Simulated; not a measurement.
Ti2AlC: from a starting cell to a relaxed one

The start is a database structure of Ti2AlC (Materials Project). The cell and all atomic positions are relaxed at zero pressure with PBEsol (plane waves to 420 eV, PAW, scalar-relativistic). First-step values are on the input's coarse k-mesh.

Input (later rounds restart from its end on a renewed k-mesh):
Input:
```yaml
crystal:
  lattice:
    - [3.0574498, 0, 0]
    - [-1.5287249, 2.6478292, 0]
    - [0, 0, 13.68598]
  atoms:
    - { symbol: Ti, position: [0.33333333, 0.66666667, 0.08401] }
    - { symbol: Ti, position: [0.66666667, 0.33333333, 0.91599] }
    - { symbol: Ti, position: [0.66666667, 0.33333333, 0.58401] }
    - { symbol: Ti, position: [0.33333333, 0.66666667, 0.41599] }
    - { symbol: Al, position: [0.33333333, 0.66666667, 0.75] }
    - { symbol: Al, position: [0.66666667, 0.33333333, 0.25] }
    - { symbol: C, position: [0, 0, 0] }
    - { symbol: C, position: [0, 0, 0.5] }
basis: { ecutwfc: 420, ecutrho_ratio: 4, xc_grid: 2, fft_grid_basis: typed }
kpoints: { mp_grid: { grid: [9, 9, 2] } }
hamiltonian:
  xc: pbesol
  dispersion: none
  pseudopotentials: { kind: paw }
scf: { occupations: { method: fermi_dirac, width: 0.05 } }
relax: { f_tol: 0.01, max_steps: 100, cell: { stress_tol: 0.02 } }
output: { forces: true, stress: true }
```

Q: How does the volume per atom move from start to end?

A: -1.7 %, from 13.85 to 13.62 Å³/atom.

Q: How do the shortest distances between atoms change?

A: The closest pairs of elements (up to four, under 3.6 Å), start → end: C–Ti 2.11 → 2.09 Å; Ti–Ti 2.90 → 2.87 Å; Al–Ti 2.88 → 2.87 Å; Al–Al 3.06 → 3.04 Å.

Q: Is the relaxed structure metallic? Give its gap.

A: No gap (metallic).

Q: Give the final cell and atomic positions.

A: 
```cif
data_C2Al2Ti4
_chemical_formula_sum 'Ti4 Al2 C2'
_space_group_name_H-M_alt 'P63/mmc'
_space_group_IT_number 194
_space_group_name_Hall '-P 6c 2c'
_cell_length_a 3.03742
_cell_length_b 3.03742
_cell_length_c 13.63771
_cell_angle_alpha 90.000
_cell_angle_beta 90.000
_cell_angle_gamma 120.000
loop_
_atom_site_label
_atom_site_type_symbol
_atom_site_symmetry_multiplicity
_atom_site_Wyckoff_symbol
_atom_site_fract_x
_atom_site_fract_y
_atom_site_fract_z
_atom_site_occupancy
Ti1 Ti 4 f 0.33333 0.66667 0.08332 1
Al1 Al 2 d 0.66667 0.33333 0.25000 1
C1 C 2 a 0.00000 0.00000 0.00000 1
```

The space group stays P6₃/mmc (No. 194) (the run could not lower it); the end is AFLOW prototype ABC2_hP8_194_d_a_f (as in AlCr2C), with 8 atoms in the primitive cell. Final values are on a 18×18×4 k-mesh of the relaxed cell. No spin polarisation in the result.

The run could not lose the symmetry of its start; a randomly shaken copy of 8 atoms returns to this structure.

The relaxation started from an entry of Materials Project.
